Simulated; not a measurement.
**Is this Al4Ni stable against decomposition?**

The calculation used an electronic-structure code, DFT PBE, scalar-relativistic, plane waves, PAW. All cells share a 420 eV cutoff and Γ-centred k meshes spaced at most about 0.3 Å⁻¹ (about 0.25 or finer for metals, 2π included). No spin polarisation.

Energies over the elements count from the elements' standard structures at the same level, with no fitted energy shifts.

These are static total energies at zero pressure.

The competitors are the elements and 7 reference phases of this chemical system (from databases or known types: Al3Ni, Al3Ni2, Al3Ni5, Al4Ni3, AlNi, AlNi2, AlNi3), relaxed at the same level; other known phases may be missing.

The candidate was reached from: Al and Ni ordered on fcc sites.

```cif
data_structure
_symmetry_space_group_name_H-M 'I4/m'
_symmetry_Int_Tables_number 87
_cell_length_a 6.1601
_cell_length_b 6.1601
_cell_length_c 3.8678
_cell_angle_alpha 90.000
_cell_angle_beta 90.000
_cell_angle_gamma 90.000
_cell_volume 146.77
loop_
_atom_site_label
_atom_site_type_symbol
_atom_site_symmetry_multiplicity
_atom_site_Wyckoff_symbol
_atom_site_fract_x
_atom_site_fract_y
_atom_site_fract_z
_atom_site_occupancy
Al1 Al 8 h 0.10598 0.29562 0.50000 1
Ni1 Ni 2 a 0.00000 0.00000 0.00000 1
```

**Question.** Into what would it decompose?

**Answer.** Its formation energy is -0.172 eV/atom. The lowest competing mixture at this composition is this:

```tsv
phase	space group	source	share of atoms	ΔE_f (eV/atom)
Al	-	element	0.2000	0.000
Al3Ni	Pnma (No. 62)	Materials Project	0.8000	-0.406
```

The mixture lies at -0.325 eV/atom, and the candidate lies 153 meV/atom above it. The candidate matches no cell in the subsets of the Crystallography Open Database and the Materials Project at hand. It is metastable at best. Whether it is a true minimum wasn't tested by phonons.
